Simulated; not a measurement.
## MgCrInS4, one structure, two calculations

Cell: a computed structure from the Materials Project (it need not be an observed phase), taken as it stands.

Space group Imma (No. 74); a = 7.3672, b = 7.5164, c = 10.6154 Å.

```csv
site,Wyckoff,site symmetry,x,y,z
Mg,4e,mm2,0.5000,0.2500,0.3742
Cr,4d,.2/m.,0.7500,0.7500,0.2500
In,4b,2/m..,0.5000,0.5000,0.0000
S7,8h,m..,0.5000,0.9680,0.2491
S8,8i,.m.,0.2430,0.7500,0.4791
```

One atom of each set is listed; the run and its k-mesh use a cell of 14 atoms with edges of 7.47, 7.47, 7.47 Å.

First run. All values are calculated (DFT, PBE, plane waves and PAW, scalar-relativistic, collinear spin, 420 eV cutoff, Γ-centred 5×5×5 k-points, Fermi–Dirac smearing 0.02 eV), not measured. Start moments as typed (μB): 3 on each Cr, none on the rest.

```
site  V_zz (10²¹ V/m²)     η  m (μB)
  Mg              0.30  0.34    0.01
  Cr             -1.21  0.68    2.70
  In              3.82  0.54    0.02
  S7             -1.89  0.39   -0.05
  S8              1.41  0.96    0.00
```

Second run. The same atoms and settings, except that the cutoff is 300 eV.

Task: Given the first result, estimate the second.

Result: 

| site | V_zz | η | change of V_zz | m (μB) |
| --- | --- | --- | --- | --- |
| Mg | 0.31 | 0.35 | +0.01 | 0.01 |
| Cr | -1.19 | 0.69 | +0.02 | 2.70 |
| In | 3.82 | 0.55 | 0.00 | 0.02 |
| S7 | -1.92 | 0.38 | -0.03 | -0.05 |
| S8 | 1.43 | 0.94 | +0.02 | 0.00 |

No V_zz moves by more than 0.03. In per cent, |V_zz| changes by -2 on Cr, 0 on In, +1 to +2 on S (all sites that start above 0.5).

Without spin–orbit coupling (the program notes it for In) the gradients can shift by some per cent, and by up to a factor of two, as the program warns. With a gap of 0.9 eV on this mesh, small gradients can still move by 0.1 × 10²¹ V/m² or more as the k-mesh gets denser. All moments are parallel here, as the start or the cell imposes; many such compounds order antiparallel, where fields and spin densities carried over to other atoms largely cancel. The magnetic order is the one that the run reached from its start moments, not necessarily the measured one.

Of two timed runs behind this (inputs of 14 atoms), the shorter needed 78 s of wall time and the longer 2 min, on one thread of Arm Neoverse V2. Launch command: `dft run input.yaml --threads 1 --pin off --max-ram 3072MiB --backend cpu --events-out ev --progress --plain --runs-dir out`. The hosts were shared, and the program was a development build.
